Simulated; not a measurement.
Q: Each is relaxed and computed with DFT-r²SCAN with PAW potentials. Which is the only one with a gap?
(A) CoCl2, R-3m (Co on 3a, Cl on 6c)
(B) Co2Si, Pnma (Co on 4c, Co on 4c, Si on 4c)
(C) SiGe, R-3m (Ge on 3a, Si on 3b)
(D) CoGe2, Cmce (Co on 8d, Ge on 8f, Ge on 8e)

A: A, CoCl2, R-3m (Co on 3a, Cl on 6c). CoCl2: gap 1.55 eV (indirect); CoGe2: metal; Co2Si: metal; SiGe: metal. Spin orders computed, not proven ground states: CoCl2, R-3m (Co on 3a, Cl on 6c) ferromagnetic; Co2Si, Pnma (Co on 4c, Co on 4c, Si on 4c) ferromagnetic. Typed or built starts, not in the databases checked: SiGe, R-3m (Ge on 3a, Si on 3b). Standing as an ambient phase not checked: CoCl2, R-3m (Co on 3a, Cl on 6c); CoGe2, Cmce (Co on 8d, Ge on 8f, Ge on 8e). Weakly bound layers, chains or molecules computed without a dispersion correction, so cells and soft constants are ill determined: CoCl2, R-3m (Co on 3a, Cl on 6c). All cells were relaxed under the symmetry of their starts (and spin orders); stability against distortions was not tested throughout. Rows with no word on spin ran without spin polarisation. Scalar-relativistic: spin–orbit coupling is off unless named, which matters more the heavier the elements.

Potentials: the later of the program's two PAW sets.
